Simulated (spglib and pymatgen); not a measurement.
PbS in Pnma

Space group Pnma (No. 62); a = 12.028 Å, b = 4.225 Å, c = 4.275 Å, α = β = γ = 90.00°

```tsv
atom	site	symmetry	x	y	z
Pb	4c	.m.	0.3714	0.2500	0.3351
S	4c	.m.	0.1436	0.2500	0.3921
```

Decompose the zone-centre vibrations into irreducible representations and say which are IR or Raman active.

Point group mmm, 8 atoms in the primitive cell, 24 modes. Γ = 4Ag + 2B1g + 4B2g + 2B3g + 2Au + 4B1u + 2B2u + 4B3u. Acoustic: B1u + B2u + B3u. IR active: 3B1u + B2u + 3B3u. Raman active: 4Ag + 2B1g + 4B2g + 2B3g. Silent: 2Au. (Labels as in phonopy's character tables, standard setting.)

The structure is the DFT-relaxed one (GGA, GGA+U or r2SCAN) of Materials Project entry mp-1078500. Analysis: spglib and pymatgen, 0.01 Å.
